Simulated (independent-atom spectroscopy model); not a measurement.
La₂O₃: X-ray fluorescence

Material: La₂O₃, density 6.51 g/cm³ (nominal value). Simulated primary fluorescence of a thick homogeneous sample (Sherman equation, xraylib cascade cross sections); no secondary enhancement or detector response. Only a fixed set of main lines is modelled (Kα, Kβ; from Sc Lℓ, Lη, Lα, Lβ1-4,6,15, Lγ1-3; from Gd Mα and Mβ, which are rough), and Siegbahn partners within 80 eV are merged at their weighted mean. Lines under 1 keV or 0.3 % are left out.

Conditions: 15 keV photons, incidence 30°, take-off 60° from the surface.

```csv
energy (keV),assignment,relative intensity,depth (μm)
4.121,La Lℓ,3.1,2.8
4.529,La Lη,1.5,3.4
4.649,"La Lα1,2",100.0,3.6
5.042,La Lβ1,66.9,4.1
5.062,La Lβ4,13.3,4.2
5.143,La Lβ3,21.0,4.3
5.212,La Lβ6,1.1,4.4
5.384,"La Lβ2,15",21.2,4.6
5.792,La Lγ1,6.7,2.5
6.069,"La Lγ2,3",4.0,2.1
```

The depth is the 1/e sampling depth of each line in this geometry.

No peak is listed for O: its lines are not excited, lie outside the range or fall under the cut.
